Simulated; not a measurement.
**VRu: atoms shaken at random, then relaxed in the fixed cell**

The calculation used DFT, PBE, all-electron LAPW, scalar-relativistic.

Command: `dft run input.yaml --threads 1 --pin off --max-ram 3072MiB --backend cpu --events-out ev --progress --plain --runs-dir out` The run took 25 min on 1 thread of Arm Neoverse N1, on a shared host.

```yaml
crystal:
  lattice:
    - [2.99, 0.0, 0.0]
    - [0.0, 2.99, 0.0]
    - [0.0, 0.0, 2.99]
  atoms:
    - { symbol: V, position: [0.49359378, 0.48701911, 0.48536627], spin: 1.5 }
    - { symbol: Ru, position: [0.01118694, 0.01806254, 0.00904137] }
magnetization:
  spin_polarized: true
kpoints:
  mp_grid: { grid: [8, 8, 8] }
scf:
  occupations: { method: fermi_dirac, width: 0.05 }
hamiltonian:
  xc: pbe
  pseudopotentials: { kind: all_electron, lapw: { basis_error: 0.001 } }
output:
  forces: true
  stress: true
relax:
  f_tol: 0.01
  max_steps: 80
```

The run is spin-polarised from parallel moments and ends with 0.00 μB in the cell; other orders may lie lower.

The cell comes from COD entry 1527761, which wasn't checked; take it as a given geometry. The listed cell was then made from it by scaling, straining or moving an atom.

Each frame lists Cartesian positions (Å) and forces (eV/Å). Free energies count from the first step, -149127.7159 eV.

The walk took 4 evaluations in all; steps that aren't listed are left out.

Step 1: E = 0.0 meV

```
V     1.4758    1.4562    1.4512     0.097   0.207   0.140
Ru    0.0334    0.0540    0.0270    -0.097  -0.207  -0.140
```

Step 2:

```
V     1.4793    1.4641    1.4564
Ru    0.0300    0.0461    0.0219
```

(1) Give the energy and forces of step 2.

(2) How does the relaxation end?

Answers

(1) E = -4.5 meV
```
V     1.4793    1.4641    1.4564     0.065   0.142   0.097
Ru    0.0300    0.0461    0.0219    -0.065  -0.142  -0.097
```

(2) It converges, with a = 2.990 Å, b = 2.990 Å, c = 2.990 Å, α = 90.00°, β = 90.00°, γ = 90.00° for the cell as listed; within 0.05 Å it has space group Pm-3m; smaller departures are within what the tolerances leave open. The last solve (at the final positions) gives E = -11.2 meV:
```
V     1.4999    1.5008    1.4849     0.002   0.002   0.002
Ru    0.0094    0.0094   -0.0067    -0.002  -0.002  -0.002
```
